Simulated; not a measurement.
## ZnGeP2 (chalcopyrite): energy against volume

ZnGeP$_{2}$ (chalcopyrite)

```
ZnGeP2
1.0
   -2.71208     2.71208     5.35482
    2.71208    -2.71208     5.35482
    2.71208     2.71208    -5.35482
Zn Ge P
2 2 4
Cartesian
  0.00000   2.71208   2.67741
  0.00000   0.00000   0.00000
  2.71208   0.00000   2.67741
  0.00000   0.00000   5.35482
  1.35604   1.36491  -1.33870
  1.35604   1.34717   4.01611
  4.05925   1.35604   1.33870
 -1.34717   1.35604   6.69352
```

This relaxed cell (volume V₀) is scaled evenly in all directions, its shape held. The atoms relax within the cell's symmetry.

Computed with PBEsol (plane waves to 420 eV, PAW, scalar-relativistic). k mesh 9×9×9 (Γ-centred), Fermi-Dirac smearing 0.05 eV. E stands for the smeared free energy. Compression counts positive. With the shape held, the modulus is that of even scaling; a crystal free to change shape is softer. Relaxed ZnGeP2 has the space group of a phase filed in the COD or a table of measured cells, and wasn't matched to it further. The PAW data are the program's earlier set. ZnGeP2 was relaxed with its symmetry unable to fall. The zero of ΔE is the relaxed starting cell.

```json
[
 {"V (Å³/atom)": "17.724", "ΔE (meV/atom)": "62.2", "P (GPa)": "11.1"},
 {"V (Å³/atom)": "18.216", "ΔE (meV/atom)": "33.3", "P (GPa)": "7.8"},
 {"V (Å³/atom)": "18.709", "ΔE (meV/atom)": "14.1", "P (GPa)": "4.8"},
 {"V (Å³/atom)": "19.201", "ΔE (meV/atom)": "3.4", "P (GPa)": "2.2"},
 {"V (Å³/atom)": "19.693", "ΔE (meV/atom)": "0.0", "P (GPa)": "0.0"},
 {"V (Å³/atom)": "20.186", "ΔE (meV/atom)": "3.0", "P (GPa)": "-1.9"},
 {"V (Å³/atom)": "20.678", "ΔE (meV/atom)": "11.7", "P (GPa)": "-3.6"},
 {"V (Å³/atom)": "21.170", "ΔE (meV/atom)": "25.1", "P (GPa)": "-5.1"},
 {"V (Å³/atom)": "21.663", "ΔE (meV/atom)": "42.8", "P (GPa)": "-6.4"}
]
```

What the scan shows:

| Item | Result |
|---|---|
| Pressure at the smallest volume | 11.1 GPa |
| Energy cost of the largest compression | 62.2 meV/atom |
| Energy cost of the largest expansion | 42.8 meV/atom |
| Bulk modulus at fixed cell shape B₀ (third-order Birch-Murnaghan fit) | 83.2 GPa |
| Pressure derivative B₀′ (fit) | 4.5 |
| Equilibrium volume of the fit | 19.69 Å³/atom |
| Pressure for 5 % compression (fit) | 4.8 GPa |

(A scan under strain: stresses follow from slopes of the energy per volume, elastic moduli from its curvatures.)
